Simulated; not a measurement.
A starting guess for ZnS:

```yaml
crystal:
  lattice:
    - [3.52110, 0.00000, 0.00000]
    - [0.00000, 3.52110, 0.00000]
    - [0.00000, 0.00000, 6.19997]
  atoms:
    - { symbol: Zn, position: [0.00000, 0.50000, 0.00000] }
    - { symbol: Zn, position: [0.50000, 0.00000, 0.50000] }
    - { symbol: S, position: [0.00000, 0.00000, 0.25000] }
    - { symbol: S, position: [0.00000, 0.00000, 0.75000] }
```

**Question.** What pressure does PBE (plane waves, PAW) find here?

**Answer.** 8.4 GPa.

**Question.** Cell and atoms are relaxed under the start's symmetry. What changes?

**Answer.** The volume grows by 11.4 % and the energy changes by -59 meV/atom; space group P4_2/mmc. Structure at the end of this first relaxation, on a coarse k-mesh:
```yaml
crystal:
  lattice:
    - [3.61790, 0.00000, 0.00000]
    - [0.00000, 3.61790, 0.00000]
    - [0.00000, 0.00000, 6.54421]
  atoms:
    - { symbol: Zn, position: [0.00000, 0.50000, 0.00000] }
    - { symbol: Zn, position: [0.50000, 0.00000, 0.50000] }
    - { symbol: S, position: [0.00000, 0.00000, 0.25000] }
    - { symbol: S, position: [0.00000, 0.00000, 0.75000] }
```

The cell is a constructed one: a structure type filled with these elements; neither database checked (COD, Materials Project) lists it. It is not the phase usual at ambient conditions (space group No. 186, 216). Symmetry was held in the PBE relaxation; whether a distortion lowers the energy is not shown.

Potentials: the later of the program's two PAW sets.
